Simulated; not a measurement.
Consider the following.

CaTiO₃:
```yaml
crystal:
  lattice:
    - [2.73223, 1.57745, 4.43353]
    - [-2.73223, 1.57745, 4.43353]
    - [0.00000, -3.15491, 4.43353]
  atoms:
    - { symbol: Ca, position: [0.25000, 0.25000, 0.25000] }
    - { symbol: Ca, position: [0.75000, 0.75000, 0.75000] }
    - { symbol: Ti, position: [0.00000, 0.00000, 0.00000] }
    - { symbol: Ti, position: [0.50000, 0.50000, 0.50000] }
    - { symbol: O, position: [0.82009, 0.67991, 0.25000] }
    - { symbol: O, position: [0.25000, 0.82009, 0.67991] }
    - { symbol: O, position: [0.67991, 0.25000, 0.82009] }
    - { symbol: O, position: [0.17991, 0.32009, 0.75000] }
    - { symbol: O, position: [0.75000, 0.17991, 0.32009] }
    - { symbol: O, position: [0.32009, 0.75000, 0.17991] }
```

This is the PBE-relaxed structure. x, y and z are the axes in which the lattice vectors are written.

Task: All from PBE (plane waves, PAW), unless another level is named. Estimate the band gap.

Result: 2.34 eV (direct).

Task: Predict the formation energy from the elements (no fitted shifts).

Result: -300 kJ/mol of atoms.

Task: What about the electron effective mass, band 2 of 2 at the edge?

Result: 0.69 along x, 0.61 along z (mₑ).

Task: And the hole effective mass?

Result: 0.42, 0.97, 0.97 mₑ (principal values).

Task: Next, the valence-band maximum?

Result: at Γ.

Space group R-3c. The start of the workflow was typed in or built on a structure type; neither database checked (COD, Materials Project) lists it. COD files the formula under space group No. 11, 62, 65, 140, 221. Its standing as an ambient phase is unchecked. Symmetry was held in the PBE relaxation; whether a distortion lowers the energy is not shown. The workflow began spin-polarised and lost its moments. The references are the lowest solids computed at this level, not always the standard phases (solids in place of the gases).

Potentials: the earlier of the program's two PAW sets.
